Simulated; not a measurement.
A starting guess for CaO:

```yaml
crystal:
  lattice:
    - [2.50340, 1.44534, 2.83169]
    - [-2.50340, 1.44534, 2.83169]
    - [0.00000, -2.89068, 2.83169]
  atoms:
    - { symbol: Ca, position: [0.00000, 0.00000, 0.00000] }
    - { symbol: O, position: [0.50000, 0.50000, 0.50000] }
```

**Question.** What pressure does PBEsol in a plane-wave PAW code find here?

**Answer.** -15.7 GPa.

**Question.** Cell and atoms are relaxed under the start's symmetry. What changes?

**Answer.** The volume shrinks by 55.9 % and the energy changes by -2165 meV/atom; space group Fm-3m (from R-3m). Structure at the end of this first relaxation, on a coarse k-mesh:
```yaml
crystal:
  lattice:
    - [1.68540, 0.97306, 2.75248]
    - [-1.68540, 0.97306, 2.75248]
    - [0.00000, -1.94613, 2.75248]
  atoms:
    - { symbol: Ca, position: [0.00000, 0.00000, 0.00000] }
    - { symbol: O, position: [0.50000, 0.50000, 0.50000] }
```

Symmetry was held in the PBEsol relaxation.

Potentials: the later of the program's two PAW sets.
